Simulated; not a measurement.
A starting guess for ScAs:

```
CELL_PARAMETERS angstrom
      0.00000     2.73200     2.73200
      2.73200     0.00000     2.73200
      2.73200     2.73200     0.00000
ATOMIC_POSITIONS crystal
  As 0.50000 0.50000 0.50000
  Sc 0.00000 0.00000 0.00000
```

**Question.** What pressure does PBEsol (plane waves, PAW) find here?

**Answer.** -2.5 GPa.

**Question.** Cell and atoms are relaxed under the start's symmetry. What changes?

**Answer.** The volume shrinks by 2.8 % and the energy changes by -5 meV/atom; space group Fm-3m. Structure at the end of this first relaxation, on a coarse k-mesh:
```
CELL_PARAMETERS angstrom
      0.00000     2.70595     2.70595
      2.70595     0.00000     2.70595
      2.70595     2.70595     0.00000
ATOMIC_POSITIONS crystal
  As 0.50000 0.50000 0.50000
  Sc 0.00000 0.00000 0.00000
```

The workflow started from an entry of the Crystallography Open Database (COD). Whether it is the stable phase at ambient conditions was not checked. Symmetry was held in the PBEsol relaxation; whether a distortion lowers the energy is not shown. The run is not spin-polarised.

Potentials: the later of the program's two PAW sets.
